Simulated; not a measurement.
Li2VOF5: Quadrupolar parameters

The cell is a Materials Project structure (computed, not necessarily an observed phase).

```yaml
crystal:
  lattice:
    - [5.09714, 0.00000, 0.00000]
    - [0.00000, 5.29367, 0.00000]
    - [-4.86068, 0.00000, 7.58254]
  atoms:
    - { symbol: Li, position: [0.74201, 0.81348, 0.75284] }
    - { symbol: Li, position: [0.51259, 0.75445, 0.00215] }
    - { symbol: Li, position: [0.74201, 0.18652, 0.25284] }
    - { symbol: Li, position: [0.51259, 0.24555, 0.50215] }
    - { symbol: V, position: [0.02665, 0.73597, 0.50270] }
    - { symbol: V, position: [0.02665, 0.26403, 0.00270] }
    - { symbol: O, position: [0.34479, 0.58319, 0.55385] }
    - { symbol: O, position: [0.34479, 0.41681, 0.05385] }
    - { symbol: F, position: [0.08066, 0.29588, 0.22548] }
    - { symbol: F, position: [0.76090, 0.54679, 0.92098] }
    - { symbol: F, position: [0.65722, 0.05517, 0.95128] }
    - { symbol: F, position: [0.22777, 0.04824, 0.56198] }
    - { symbol: F, position: [0.87403, 0.81444, 0.26742] }
    - { symbol: F, position: [0.08066, 0.70412, 0.72548] }
    - { symbol: F, position: [0.76090, 0.45321, 0.42098] }
    - { symbol: F, position: [0.65722, 0.94483, 0.45128] }
    - { symbol: F, position: [0.22777, 0.95176, 0.06198] }
    - { symbol: F, position: [0.87403, 0.18556, 0.76741] }
```

Sites (sets of like atoms) are named by element and the number of their first atom in this list.

Method: Kohn–Sham DFT, r2SCAN, plane waves and PAW, scalar-relativistic, 500 eV cutoff, Γ-centred 6×5×3 k-points, Fermi–Dirac smearing 0.02 eV.

Conventions: |V_zz| ≥ |V_yy| ≥ |V_xx|, η = (V_xx − V_yy)/V_zz, C_Q = eQV_zz/h. Directions are in the Cartesian axes of the cell vectors above, for the atom listed; none is given where the gradient is under 0.02 or η is above 0.95.

| site | first atom | first shell | V_zz (10²¹ V/m²) | η | direction of V_zz (x, y, z) |
| --- | --- | --- | --- | --- | --- |
| Li1 | 1 | 4 F at 1.96–2.42 Å, 1 O at 2.21 Å; also 3 F at 2.55–2.64 Å | 0.090 | 0.61 | 0.46 0.04 0.89 |
| Li2 | 2 | 5 F at 1.91–2.28 Å, 1 O at 2.14 Å | -0.11 | 0.57 | 0.54 0.83 -0.15 |
| V | 5 | 1 O at 1.64 Å, 5 F at 1.86–2.01 Å | -9.44 | 0.13 | 0.82 -0.50 0.27 |
| O | 7 | 1 V at 1.64 Å; also 2 Li at 2.14–2.21 Å | -2.91 | 0.38 | 0.87 -0.36 0.33 |
| F9 | 9 | 1 V at 1.88 Å, 2 Li at 1.96–2.28 Å; also 1 Li at 3.30 Å | 8.84 | 0.48 | -0.44 0.05 0.90 |
| F10 | 10 | 1 V at 1.88 Å, 2 Li at 2.03–2.08 Å | 8.78 | 0.63 | -0.49 0.82 -0.31 |
| F11 | 11 | 2 Li at 1.91–2.42 Å, 1 V at 2.01 Å; also 1 Li at 2.60 Å | 5.80 | 0.46 | 0.77 0.62 0.17 |
| F12 | 12 | 1 V at 1.86 Å, 1 Li at 2.08 Å, angle 136°; also 2 Li at 2.55–2.64 Å | 8.99 | 0.62 | 0.45 0.87 0.19 |
| F13 | 13 | 1 V at 1.87 Å, 2 Li at 2.06–2.11 Å | 9.30 | 0.50 | -0.13 -0.22 0.97 |

At F9 and F11 V_zz points along its one bond to V (within 5°) in each case. At F10 and F13 V_zz points along its shortest bond, to V (within 4°) in each case. At Li2 V_zz points along its one bond to O (within 3°).

At this cell the r2SCAN pressure is -7 GPa, so with r2SCAN the cell would shrink if it were relaxed. The entry's cell may itself be off. The largest force is 1.7 eV/Å, so the atoms aren't at the calculated equilibrium and relaxing them would move these values. With these PAW files V_zz is typically within 2 to 3 % of all-electron values, but misses above 10 % occur on Li.

The run took 3.3 min of wall time (1.7 min of CPU time) and 1.2 GiB at its peak, on 1 thread of Intel Xeon Platinum 8488C (Sapphire Rapids) (x86_64; 16 cores open to the job, memory cap 2.5 GiB, no GPU), a shared host with a load of 0.3 a core.
